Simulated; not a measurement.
Mg2TeS as one 8-atom ordering (I-42d) on the zincblende lattice at its r2SCAN geometry, run in a PAW code at 2 levels of theory. Note: simulated data, non-magnetic, for a generated structure that need not be the stable one.

The r2SCAN input:
```yaml
crystal:
  lattice:
    - [-3.0368960743, 3.0368960743, 6.0053938362]
    - [3.0368960743, -3.0368960743, 6.0053938362]
    - [3.0368960743, 3.0368960743, -6.0053938362]
  atoms:
    - { symbol: S, position: [0.0, 0.0, 0.0] }
    - { symbol: Mg, position: [0.625, 0.6682516456, 0.5432516456] }
    - { symbol: S, position: [0.25, 0.75, 0.5] }
    - { symbol: Mg, position: [0.9182516456, 0.375, 0.0432516456] }
    - { symbol: Te, position: [0.5, 0.5, 0.0] }
    - { symbol: Mg, position: [0.125, 0.0817483544, 0.4567483544] }
    - { symbol: Te, position: [0.75, 0.25, 0.5] }
    - { symbol: Mg, position: [0.3317483544, 0.875, -0.0432516456] }
kpoints:
  mp_grid: { grid: [6, 6, 6] }
  band_path:
    path:
      - [0.0, 0.0, 0.0]
      - [0.0, 0.0, 0.5]
      - [0.25, 0.25, 0.25]
      - [0.0, 0.5, 0.0]
      - [0.5, 0.5, -0.5]
      - [0.3139317925, 0.6860682075, -0.3139317925]
      - [-0.3139317925, 0.3139317925, 0.3139317925]
      - [-0.127863585, 0.127863585, 0.5]
      - [0.5, 0.5, -0.127863585]
    npoints: 1
hamiltonian:
  xc: r2scan
scf:
  occupations: { method: fixed }
  n_extra_bands: 6
output:
  forces: true
  stress: true
  eigenvalues: true
```

Main results, then, where recorded, the levels near the gap in eV from the Fermi energy (columns number the bands from 0), one row a point of the path (Γ, X, P, N, M, S, S₀, R, G):
```
Crystal: 8 atoms, lattice volume = 221.545 Å³
Symmetry: 8 space group operations
Space group: I-42d (ITA 122)
```
```
Basis set: ecut = 500 eV, 5645 PW (Γ)
k-points: 30 of 216 (time reversal used)
SCF 1 converged in 7 iterations: F = -23517.498388 eV  dr2 = 1.38e-8
Free energy (F): -23517.498388 eV
Fermi energy:    4.071183 eV
--- Forces (eV/Å), atoms counted from 1 ---
  atom   1  S       0.00000      0.00000      0.00000
  atom   2  Mg      0.00469      0.00000      0.00000
  atom   3  S       0.00000      0.00000      0.00000
  atom   4  Mg      0.00000      0.00469      0.00000
  atom   5  Te      0.00000      0.00000      0.00000
  atom   6  Mg    -0.00469      0.00000      0.00000
  atom   7  Te      0.00000      0.00000      0.00000
  atom   8  Mg      0.00000    -0.00469      0.00000
--- Stress (GPa, compression-positive) ---
       -0.016989       0.000000       0.000000
        0.000000      -0.016989       0.000000
        0.000000       0.000000      -0.022551
  P = ⅓ Tr σ = -0.0188 GPa (-0.188 kbar)
```
```tsv
band_39	band_40	band_41	band_42	band_43	band_44
-0.301	-0.301	0.000	3.120	3.279	4.529
-0.724	-0.147	-0.147	4.204	4.204	5.464
-0.646	-0.343	-0.343	4.551	4.551	5.291
-0.807	-0.703	-0.081	4.728	4.814	5.309
-1.011	-0.557	-0.557	3.267	3.267	4.671
-0.769	-0.535	-0.211	4.110	4.486	5.149
-0.769	-0.535	-0.211	4.110	4.486	5.149
-0.737	-0.267	-0.267	4.383	4.383	5.365
-0.737	-0.267	-0.267	4.383	4.383	5.365
```

The r2SCAN gap is direct at Γ: 3.12 eV.

HSE06. Against the first input these blocks differ (the band path and keys that only write files left aside):
```yaml
kpoints:
  mp_grid: { grid: [4, 4, 4] }
hamiltonian:
  xc: hse06
```

```
Basis set: ecut = 420 eV, 4333 PW (Γ)
k-points: 13 of 64 (time reversal used)
SCF 1 stopped early in 3 iterations: F = -23468.257361 eV  dr2 = 5.77e-5
Exchange kernel: α = 0.2500, screened, ω = 0.2079 Å⁻¹, Wigner–Seitz truncation, v(0) = 1046.8408 eV·Å³, q-mesh 4×4×4
SCF 2 stopped early in 7 iterations: F = -23480.193485 eV  dr2 = 3.81e-7
hybrid outer 1: dexx = +1.297e-2 eV, tail = 1.76e-4 eV
SCF 3 converged in 4 iterations: F = -23480.193344 eV  dr2 = 2.69e-9
hybrid outer 2: dexx = +6.191e-7 eV, tail = 5.07e-8 eV, Δε = 1.98e-3 eV, ΔF = 4.96e-4 eV/Å
Free energy (F): -23480.193344 eV
Fermi energy:    3.748850 eV
--- Forces (eV/Å), atoms counted from 1 ---
  atom   1  S       0.00000      0.00000      0.00000
  atom   2  Mg      0.00635      0.00000      0.00000
  atom   3  S       0.00000      0.00000      0.00000
  atom   4  Mg      0.00000      0.00635      0.00000
  atom   5  Te      0.00000      0.00000      0.00000
  atom   6  Mg    -0.00635      0.00000      0.00000
  atom   7  Te      0.00000      0.00000      0.00000
  atom   8  Mg      0.00000    -0.00635      0.00000
--- Stress (GPa, compression-positive) ---
       -0.059156       0.000000       0.000000
        0.000000      -0.059156       0.000000
        0.000000       0.000000      -0.095756
  P = ⅓ Tr σ = -0.0714 GPa (-0.714 kbar)
```
```tsv
band_39	band_40	band_41	band_42	band_43	band_44
-0.319	-0.319	0.000	3.352	3.661	4.885
-0.773	-0.152	-0.152	4.500	4.500	5.860
-0.686	-0.361	-0.361	4.875	4.875	5.607
-0.847	-0.741	-0.088	5.128	5.210	5.720
-1.083	-0.574	-0.574	3.649	3.649	5.045
-0.804	-0.576	-0.221	4.501	4.902	5.512
-0.804	-0.576	-0.221	4.501	4.902	5.512
-0.786	-0.279	-0.279	4.691	4.691	5.799
-0.786	-0.279	-0.279	4.691	4.691	5.799
```

With HSE06 the gap is 3.35 eV and direct, at Γ. The mean stress, -0.1 GPa, is small, and the program warns that its thresholds are loose for a hybrid's stress.

Small level splittings and stresses of the hybrids carry the error of their coarser meshes.

Totals of different functionals can't be compared.

No spin-orbit coupling is included; it can move band edges with weight on the heavy atoms by tenths of an eV.

Time and hardware: 5 timed runs behind this (inputs of 8 atoms) took 27 s to 1.9 min of wall time each (median 45 s), on 2 threads of AMD EPYC 7R13 (Zen 3), plus one NVIDIA H100 GPU for one of the runs. For example: r2SCAN single point, 29 s on 2 threads; r2SCAN relaxation, 69 s on 2 threads; HSE06 single point, 1.9 min on one NVIDIA H100 GPU, with 2 threads. Each time covers all that its run computed. The hosts were shared, and the program was a development build.
